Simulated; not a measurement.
A generator proposed this cell of Cu3Sn.

```yaml
crystal:
  lattice:
    - [2.87794, -3.89774, 0.00000]
    - [2.87794, 3.89774, 0.00000]
    - [0.00000, 0.00000, 2.95963]
  atoms:
    - { symbol: Cu, position: [0.00000, 0.00000, 0.00000] }
    - { symbol: Cu, position: [0.00000, 0.50000, 0.50000] }
    - { symbol: Cu, position: [0.50000, 0.00000, 0.50000] }
    - { symbol: Sn, position: [0.50000, 0.50000, 0.00000] }
```

The calculation used DFT PBE, scalar-relativistic, plane waves, PAW. Settings: cutoff 420 eV, Γ-centred mesh 4×4×6 on the computed 4-atom cell, Gaussian smearing of 0.10 eV; no spin polarisation.

The zero of energy is the elements' standard structures at the same level; no fitted shifts are applied. The references include grey tin.

**Question.** How far from equilibrium is it?

**Answer.** The pressure is -7.3 GPa (the mean over three directions, positive in compression), the largest force is 0.00 eV/Å (symmetry fixes the atoms), and the energy is +0.23 eV/atom against the elements. The shortest distance is 2.84 Å.

**Question.** How much does it gain on relaxing, and where does it end?

**Answer.** Relaxing gains about 0.18 eV/atom (the start's value is from the coarse mesh, so the gain is rough) in 23 ionic steps and ends at +0.05 eV/atom on the finer mesh. The symmetry goes from Cmmm (No. 65) to Pm-3m (No. 221). The end has the Cu3Au (L1_2) type. The volume per atom shrinks by 11.9 %, from 16.6 to 14.6 Å³. The shortest distance goes from 2.84 Å (Cu–Sn and Cu–Cu) to 2.74 Å (Cu–Sn and Cu–Cu). Conventional cell: a = 3.882 Å. Around Cu lie 4 Sn at 2.74 Å and 8 Cu at 2.74 Å; around Sn lie 12 Cu at 2.74 Å.

The last run used a 12×12×14 mesh (in the run's order of axes) for its 4-atom cell and Gaussian smearing of 0.10 eV. The end has P4/mmm (No. 123) at a tolerance of 0.01 Å; the cell shown is made exact in the group found at 0.05 Å. The relaxation can't lower the symmetry of the start. A structure relaxed within its symmetry needn't be a true minimum.

Wall time of the runs with 4 atoms in the input, where recorded: PBE single point, 4.3 s; PBE cell relaxation (2 runs), 41 s to 16 min each. They ran on one thread of Arm Neoverse V1. Launch command: `dft run input.yaml --threads 1 --pin off --max-ram 2560MiB --backend cpu --events-out ev --progress --plain --runs-dir out`. Each time covers all that its run computed. The hosts were shared, so the times are rough. The program was a development build.
